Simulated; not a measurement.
**Decision note: Acoustic Bragg mirrors: impedance contrast**

An acoustic mirror alternates quarter-wave layers of high and low impedance; the larger the ratio, the fewer layers. bcc W serves as the reference. Each row is paired with the reference. Frequency 6 GHz, 4 pairs, polycrystalline averages.

Methods, by column: density: LDA, relaxed cell; longitudinal speed: LDA, elastic tensor, Hill average.

Runs started from generated or typed cells of the structure named: bcc W. Spin–orbit coupling is left out unless named.

Definitions used: Z = ρ v_l; layer = v_l/4f; ratio = larger Z over smaller Z; isolation ≈ 20 × 4 × log₁₀(ratio), up to a constant set by the substrate.

bcc W, the reference, has density 19.80 g/cm³, longitudinal speed 5.25 km/s. That gives Z = 19.80 × 5.25 = 103.95 MRayl; quarter wave: 5.25 km/s/(4 × 6 GHz) = 219 nm; impedance ratio: larger of 103.95/103.95 and its inverse = 1.000; isolation: 20 × 4 × log₁₀(1.000) = 0 dB.

PbClF (P4/nmm) has density 7.63 g/cm³, longitudinal speed 3.59 km/s. That gives Z = 7.63 × 3.59 = 27.39 MRayl; quarter wave: 3.59 km/s/(4 × 6 GHz) = 150 nm; impedance ratio: larger of 27.39/103.95 and its inverse = 3.795; isolation: 20 × 4 × log₁₀(3.795) = 46 dB.

ZnSnP2 (chalcopyrite) has density 4.71 g/cm³, longitudinal speed 5.37 km/s. That gives Z = 4.71 × 5.37 = 25.29 MRayl; quarter wave: 5.37 km/s/(4 × 6 GHz) = 224 nm; impedance ratio: larger of 25.29/103.95 and its inverse = 4.110; isolation: 20 × 4 × log₁₀(4.110) = 49 dB.

ZnGeP2 (chalcopyrite) has density 4.33 g/cm³, longitudinal speed 6.11 km/s. By the same steps, impedance 26.46 MRayl, quarter wave 255 nm, impedance ratio 3.929, isolation 48 dB.

In order of impedance ratio, highest first: ZnSnP2 (4.110 ± 0.26) ≈ ZnGeP2 (3.929 ± 0.25) ≈ PbClF (3.795 ± 0.24). The ± follows from allowances picked for this note (density 4 %, longitudinal speed 5 %), carried to first order and added in quadrature, each row's own inputs moving alone; ≈ joins neighbours closer than their two ± added in quadrature.

Decision: ZnSnP2, ZnGeP2, PbClF cannot be told apart by impedance ratio and share first place. This holds for the figure and assumptions above, and the caveats below decide whether it survives in a device.

Sputtered films are textured or amorphous and softer than these crystals; shear waves need a mirror of their own. Where several phases of a formula are at hand, those over 0.1 eV/atom above the lowest were not drawn (by r²SCAN where it compared them, else by the largest value; a layered or molecular lowest phase counts only with a dispersion term); other phases could lie lower still. Rows are a sample by related chemistry or structure, familiar materials first, kept where one row at least reaches a ratio of 2.5. Limits of the draw: impedance over 8 MRayl; for moduli and speeds, an anisotropy index under 2.5, no layered crystals; no unfamiliar magnets, and cubic perovskites only if shown or known to be stable. As a rule kept out of such tables: 4f compounds, open-shell compounds run without a Hubbard term, cells found unstable in the tests at hand, cells close to a higher symmetry, and runs set to a pressure or over 12 % in volume from the crystal's fullest run.
